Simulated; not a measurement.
Values for one crystal, relaxed and computed with PBEsol (plane waves, PAW); other levels are named.

- Volume per atom = 39.97 Å³
- Band gap = 0.40 eV (smallest direct gap 0.41 eV)
- Electronic dielectric constant ε∞ (DFPT) = 10.4 (xx = yy), 10.5 (zz)
- Poisson's ratio = 0.26
- Debye temperature from the elastic constants = 131 K
- Bulk modulus (Birch–Murnaghan fit) = 16.0 GPa
- Mechanical stability = stable (all eigenvalues of C positive)

Task: Which of these materials gives this?
A. NaI, rock salt
B. CsGeI3, R3m (Cs on 3a, Ge on 3a, I on 9b)
C. CaF2, fluorite
D. CsBr, CsCl type

Result: B, CsGeI3, R3m (Cs on 3a, Ge on 3a, I on 9b)

The first step of the workflow began from a Materials Project structure, measured or hypothetical; the Crystallography Open Database files this formula in space group No. 160, but the cells were not matched. Its standing as an ambient phase is unchecked. The cell was relaxed with PBEsol under the symmetry of its start; whether a distortion lowers the energy is not shown. Spin–orbit coupling is left out wherever it is not named.

Potentials: the later of the program's two PAW sets.
